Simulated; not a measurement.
All numbers below come from DFT PBE, scalar-relativistic, plane waves, PAW. All cells share a 420 eV cutoff and Γ-centred k meshes spaced at most about 0.3 Å⁻¹ (about 0.25 or finer for metals, 2π included). No spin polarisation.

Each guess is relaxed in cell and atoms at zero pressure, on a coarse mesh first where it starts far from rest and then on a converged one. The steps can't lower the symmetry of the start, but it can rise. Energies are static (0 K, no zero-point motion).

Two unrelaxed guesses for LiS₄:

A.

```cif
data_structure
_symmetry_space_group_name_H-M 'P4/mmm'
_symmetry_Int_Tables_number 123
_cell_length_a 4.7275
_cell_length_b 4.7275
_cell_length_c 5.7994
_cell_angle_alpha 90.000
_cell_angle_beta 90.000
_cell_angle_gamma 90.000
_cell_volume 129.61
loop_
_atom_site_label
_atom_site_type_symbol
_atom_site_symmetry_multiplicity
_atom_site_Wyckoff_symbol
_atom_site_fract_x
_atom_site_fract_y
_atom_site_fract_z
_atom_site_occupancy
Li1 Li 1 a 0.00000 0.00000 0.00000 1
S1 S 4 k 0.26697 0.26697 0.50000 1
```

B.

```cif
data_structure
_symmetry_space_group_name_H-M 'P6/mmm'
_symmetry_Int_Tables_number 191
_cell_length_a 4.1742
_cell_length_b 4.1742
_cell_length_c 7.3670
_cell_angle_alpha 90.000
_cell_angle_beta 90.000
_cell_angle_gamma 120.000
_cell_volume 111.16
loop_
_atom_site_label
_atom_site_type_symbol
_atom_site_symmetry_multiplicity
_atom_site_Wyckoff_symbol
_atom_site_fract_x
_atom_site_fract_y
_atom_site_fract_z
_atom_site_occupancy
Li1 Li 1 a 0.00000 0.00000 0.00000 1
S1 S 3 g 0.50000 0.00000 0.50000 1
S2 S 1 b 0.00000 0.00000 0.50000 1
```

Task: Where do they end, and which end is lower?

Result: A ends lower, by 0.46 eV/atom. A: P4/mmm at 25.9 Å³/atom → P4/mmm at 19.6 Å³/atom; B: P6/mmm at 22.2 Å³/atom → P6/mmm at 22.0 Å³/atom. Counting S atoms around Li (those within 1.25 times the shortest such distance or 1.15 times the sum of covalent radii; the shortest distance is added where it is long for a bond), the end of A has Li 8 from 2.8 Å and the end of B has Li 2. The end of A holds S–S units of three or more atoms (shortest 2.23 Å); in the end of B the shortest S–S distance is 2.60 Å, near bonding range too. End of A. Conventional cell: a = 5.008 Å, c = 3.903 Å. Around Li lie 8 S at 2.77 Å; S is surrounded by 2 S at 2.23 Å, 2 Li at 2.77 Å and 2 S at 2.78 Å. End of B. Conventional cell: a = 5.203 Å, c = 4.691 Å. Li is surrounded by 2 S at 2.35 Å; S on a site of symmetry mmm is surrounded by 6 S at 2.60 Å; S on a site of symmetry 6/mmm is surrounded by 2 Li at 2.35 Å and 6 S at 2.60 Å.

Ends held by symmetry can be saddle points. In P4/mmm, P6/mmm an odd number of electrons in the primitive cell allows no gap without spin; a larger cell or a magnetic state could open one.
